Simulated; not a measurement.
According to r²SCAN (plane waves, PAW), Ti in the bcc (W type) structure (Im-3m) relaxes to a = 3.252 Å.

Electronic character: metallic (no gap).

An equation-of-state fit gives a bulk modulus of 111 GPa. The relaxed-ion elastic constants in GPa are C11 = 86.6, C12 = 124, C44 = 42.5.

This is a known high-temperature phase of the composition, computed here at zero pressure and temperature. The r²SCAN relaxation kept the symmetry of its start. At this level the phase is mechanically unstable. No spin polarisation was allowed. As this level gives no gap, shear constants depend on the k-mesh and smearing (Fermi–Dirac, 0.1 eV here). On the denser mesh and wider smearing of the elastic run this cell carries a stress of 0.5 GPa.

Potentials: the later of the program's two PAW sets.
